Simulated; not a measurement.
HfS₂ (CdI2 type)

```
CELL_PARAMETERS angstrom
      3.63033     0.00000     0.00000
     -1.81516     3.14395     0.00000
      0.00000     0.00000     5.87901
ATOMIC_POSITIONS crystal
  Hf 0.00000 0.00000 0.00000
  S  0.33333 0.66667 0.24460
  S  0.66667 0.33333 0.75540
```

In this cell atom 1 (Hf, nearest neighbour S at 2.542 Å; its periodic images, 3.6 Å or more away, move with it) is moved by s towards the nearest neighbour, unit vector (0.000, 0.825, 0.566); all other atoms and the cell stay fixed.

Computed with r2SCAN+rVV10 (plane waves to 500 eV, PAW, scalar-relativistic). k mesh 8×8×5 (Γ-centred), Fermi-Dirac smearing 0.05 eV. Energies are smeared free energies. HfS2 is run without spin polarisation. HfS2 was relaxed with its symmetry unable to fall. Spin-orbit coupling is left out, though Hf is heavy. The zero of ΔE is the undisplaced structure.

| s (Å) | ΔE (meV/cell) |
|---|---|
| -0.250 | 313 |
| -0.200 | 188 |
| -0.150 | withheld |
| -0.100 | 43 |
| -0.050 | 10 |
| 0.000 | 0 |
| 0.050 | 10 |
| 0.100 | 43 |
| 0.150 | withheld |
| 0.200 | 188 |
| 0.250 | 313 |

### Question
Fit an even polynomial form (powers 2, 4) to the given rows and predict ΔE at s = 0.150.

### Answer
Least squares on the 9 given rows: ΔE = (4152)·s² + (13710)·s⁴, in meV/cell with s in Å; root-mean-square residual 0.2 meV/cell. At 0.150 the fit gives 100 meV/cell; the calculation gives 100 meV/cell, the same to the digits shown. The quadratic term alone would give 93 meV/cell.

(For displaced atoms, the force is minus the slope of the energy, and its curvature is a force constant, which sets phonon frequencies.)
